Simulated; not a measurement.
LaNbN₃:
```xyz
5
Lattice="4.0629 0.0000 0.0000 0.0000 4.0629 0.0000 0.0000 0.0000 4.0629" Properties=species:S:1:pos:R:3 pbc="T T T"
La     0.0000     0.0000     0.0000
Nb     2.0315     2.0315     2.0315
N      2.0315     2.0315     0.0000
N      2.0315     0.0000     2.0315
N      0.0000     2.0315     2.0315
```

This is the PBEsol-relaxed structure.

Question: All from plane-wave PAW PBEsol, unless another level is named. Estimate the electronic character.

Answer: metallic (no gap).

Question: What about the density of states at the Fermi level?

Answer: 0.56 states/eV per atom (mean over ±0.08 eV).

Question: Give the formation energy from the elements (no fitted shifts).

Answer: -1.02 eV/atom.

Question: And the gap with spin–orbit coupling?

Answer: none (metallic).

Space group Pm-3m (cubic perovskite). The start of the workflow was typed in or built on a structure type; neither database checked (COD, Materials Project) lists it. Whether it is the stable phase at ambient conditions was not checked. The cell was relaxed with PBEsol under the symmetry of its start. At this level the phase is dynamically unstable (imaginary phonons). The workflow began spin-polarised and lost its moments. The references are the lowest solids computed at this level, not always the standard phases (solids in place of the gases). Scalar-relativistic: spin–orbit coupling is off unless named, which matters more the heavier the elements.

Potentials: the later of the program's two PAW sets.
